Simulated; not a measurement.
BaHCl in space group P4/nmm (No. 129; Ba on 2c, H on 2a, Cl on 2c) under volume change, DFT-r²SCAN with PAW potentials, shape and atoms relaxed at each volume.

```
V (Å³/atom)  E − E(relaxed) (meV/atom)  P (GPa)  gap on the k-mesh (eV)
-----------  -------------------------  -------  ----------------------
21.250                            24.7     4.08                    3.44
21.951                            10.4     2.51                    3.57
22.651                             2.5     1.15                    3.68
23.352                             0.0     0.00                    3.79
24.052                             2.2    -0.99                    3.89
24.753                             8.4    -1.84                    3.96
25.453                            18.1    -2.55                    4.04
```

Question: What does a third-order Birch–Murnaghan fit give for V₀, B₀ and B′?

Answer: V₀ = 23.35 Å³/atom, B₀ = 35.5 GPa, B′ = 4.2.

Question: How does the gap respond to pressure near equilibrium?

Answer: dE_g/d ln V ≈ 3.3 eV, so dE_g/dP = −(dE_g/d ln V)/B₀ ≈ -93 meV/GPa (for the gap sampled on this mesh).

The workflow started from a Materials Project entry (that database holds measured and hypothetical structures alike); the Crystallography Open Database files this formula in space group No. 129, but the cells were not matched. Whether it is the stable phase at ambient conditions was not checked. The r²SCAN relaxation kept the symmetry of its start; its stability against distortions is not shown here. Scalar-relativistic: spin–orbit coupling is off unless named, which matters more the heavier the elements.

Potentials: the later of the program's two PAW sets.
